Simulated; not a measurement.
Here is the system:

TiCo:
```yaml
crystal:
  lattice:
    - [2.98560, 0.00000, 0.00000]
    - [0.00000, 2.98560, 0.00000]
    - [0.00000, 0.00000, 2.98560]
  atoms:
    - { symbol: Ti, position: [0.00000, 0.00000, 0.00000] }
    - { symbol: Co, position: [0.50000, 0.50000, 0.50000] }
```
The run is spin-polarised.

This is the PBE-relaxed structure.

Problem. All from PBE (plane waves, PAW), unless another level is named. Predict the magnetic order.

Solution. ferromagnetic.

Space group Pm-3m (CsCl type). The cell was relaxed with PBE under the symmetry of its start. Magnetic state: ferromagnetic, chosen from 3 collinear starts compared on coarse meshes (ties went to the first, and starts can fall back to one state), not a proven ground state.

Potentials: the later of the program's two PAW sets.
